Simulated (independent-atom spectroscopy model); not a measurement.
Simulated for a thin specimen: atoms × partial cross section (first Born approximation, Dirac-Hartree-Slater continuum), single scattering, no white lines or giant resonances. Listed are K, p, d and f edges from 35 to 3200 eV; where a pair is split by more than 0.35 of the window only the lower edge is given, and overlap of windows is ignored. Conditions: 80 keV beam, collection semi-angle 10 mrad, window 100 eV.

Question: Every element of the compound shows at least one peak. Which elements are present, and in what ratio?

```tsv
edge (eV)	relative intensity
40	100.0
254	30.1
418	2.8
532	6.0
1071	0.21
```

In this model the signal per atom, relative to the largest, is 1.00 for the peak at 40, 0.0150 for the peak at 532, 0.00211 for the peak at 1071.

Answer: NaTcO₄. Assignments: 40 Tc N2,3, 254 Tc M4,5, 418 Tc M2,3, 532 O K, 1071 Na K. Intensity over signal per atom gives Tc 100.0/1.00 ≈ 100, O 6.0/0.0150 ≈ 400, Na 0.21/0.00211 ≈ 100, in the ratio 1 : 4 : 1.
